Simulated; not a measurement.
According to PBE in a plane-wave PAW code, LaSb in the rock salt structure (Fm-3m) relaxes to a = 6.549 Å. La has 6 nearest neighbours from 3.27 Å (octahedral); Sb has 6 nearest neighbours from 3.27 Å (octahedral). Against the elements it lies at -1.28 eV/atom, with no fitted shifts.

Electronic character: metallic (no gap).

The bulk modulus is 518 kbar.

The workflow started from an entry of the Crystallography Open Database (COD). Its standing as an ambient phase is unchecked. The cell was relaxed with PBE under the symmetry of its start; whether a distortion lowers the energy is not shown. The references are the lowest solids computed at this level, not always the standard phases. Scalar-relativistic: spin–orbit coupling is off unless named, which matters more the heavier the elements.

Potentials: the later of the program's two PAW sets.
